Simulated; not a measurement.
## Cs₄MnSb₂Cl₁₂ — electric field gradients

The cell is a computed structure from the Materials Project (it need not be an observed phase), atoms as given.

```xyz
19
Lattice="6.6550 -3.8387 0.0000 6.6550 3.8387 0.0000 -4.3897 0.0000 12.4370" Properties=species:S:1:pos:R:3 pbc="T T T"
Cs    4.4727    0.0000   10.8100
Cs    4.4476    0.0000    1.6270
Cs    8.9009    0.0000    7.7033
Cs    0.0194    0.0000    4.7337
Mn    4.4602    0.0000    6.2185
Sb    0.0295    0.0000    9.3625
Sb    8.8908    0.0000    3.0745
Cl    5.5089    1.7902    7.6810
Cl    3.4114    1.7902    4.7560
Cl    3.4114   -1.7902    4.7560
Cl    5.5089   -1.7902    7.6810
Cl    2.4056    0.0000    7.6977
Cl    6.5148    0.0000    4.7393
Cl    1.0597    1.7914   10.7903
Cl    7.8606    1.7914    1.6467
Cl    7.8606   -1.7914    1.6467
Cl    1.0597   -1.7914   10.7903
Cl   -2.0373    0.0000   10.7835
Cl   10.9576    0.0000    1.6535
```

Atom numbers follow the list; atoms alike are taken as one site, whose name carries the number of the first.

The numbers come from a DFT calculation (PBE, plane waves and PAW, scalar-relativistic, collinear spin, 420 eV cutoff, Γ-centred 4×4×3 k-points, Fermi–Dirac smearing 0.02 eV). Start moments as typed (μB): 5 on each Mn, none on the rest.

V_zz is the principal component of the electric field gradient with the largest magnitude, η = (V_xx − V_yy)/V_zz and C_Q = eQV_zz/h.

Cs-133: I = 7/2, Q = -3.430 mb; ⁵⁵Mn: I = 5/2, Q = 330.0 mb; Sb-121: I = 5/2, Q = -543.0 mb; Cl-37: I = 3/2, Q = -63.93 mb. Q values from Pyykkö, Mol. Phys. 116, 1328 (2018).

(1) What field gradients does the calculation give at each kind of site?

Answers

(1) 

```json
{"site": "Cs1", "atoms (order as listed)": "1, 2", "first shell": "12 Cl at 3.74–3.89 Å", "V_xx, V_yy, V_zz (10²¹ V/m²)": "0.54, 0.58, -1.12", "η": "0.04", "C_Q (MHz)": "0.093"}
{"site": "Cs3", "atoms (order as listed)": "3, 4", "first shell": "12 Cl at 3.77–3.89 Å", "V_xx, V_yy, V_zz (10²¹ V/m²)": "-0.33, -0.41, 0.74", "η": "0.11", "C_Q (MHz)": "-0.061"}
{"site": "Mn", "atoms (order as listed)": "5", "first shell": "6 Cl at 2.53–2.54 Å", "V_xx, V_yy, V_zz (10²¹ V/m²)": "0.024, 0.16, -0.18", "η": "0.74", "C_Q (MHz)": "-1.45"}
{"site": "Sb", "atoms (order as listed)": "6, 7", "first shell": "3 Cl at 2.51 Å; also 3 Cl at 2.90 Å", "V_xx, V_yy, V_zz (10²¹ V/m²)": "4.29, 4.36, -8.65", "η": "0.01", "C_Q (MHz)": "114"}
{"site": "Cl8", "atoms (order as listed)": "8, 9, 10, 11, 12, 13", "first shell": "1 Mn at 2.54 Å, 1 Sb at 2.90 Å, angle 180°", "V_xx, V_yy, V_zz (10²¹ V/m²)": "-5.50, -5.59, 11.09", "η": "0.01", "C_Q (MHz)": "-17.1"}
{"site": "Cl14", "atoms (order as listed)": "14, 15, 16, 17", "first shell": "1 Sb at 2.51 Å", "V_xx, V_yy, V_zz (10²¹ V/m²)": "-7.44, -7.73, 15.17", "η": "0.02", "C_Q (MHz)": "-23.5"}
{"site": "Cl18", "atoms (order as listed)": "18, 19", "first shell": "1 Sb at 2.51 Å", "V_xx, V_yy, V_zz (10²¹ V/m²)": "-7.46, -7.77, 15.24", "η": "0.02", "C_Q (MHz)": "-23.6"}
```

At Cl14 and Cl18 V_zz points along its bond to Sb (within 1°) in each case. At Sb V_zz stands upright on the plane through its three neighbours (within 1°). At Cl8 V_zz points along the line of its two bonds (within 1°).

Without spin–orbit coupling (the program notes it for Cs and Sb) the gradients can shift by some per cent, and by up to a factor of two, as the program warns. With these PAW files V_zz is typically within 2 to 3 % of all-electron values, but misses above 10 % occur on Sb. All moments are parallel here, as the start or the cell imposes; many such compounds order antiparallel, where fields and spin densities carried over to other atoms largely cancel. The magnetic order is the one that the run reached from its start moments, not necessarily the measured one.

The run took 6.1 min of wall time (12 min of CPU time) and 2.2 GiB at its peak, on 2 threads of Arm Neoverse N1 (aarch64; 36 cores open to the job, memory cap 5.0 GiB, no GPU), a shared host with a load of 0.9 a core.
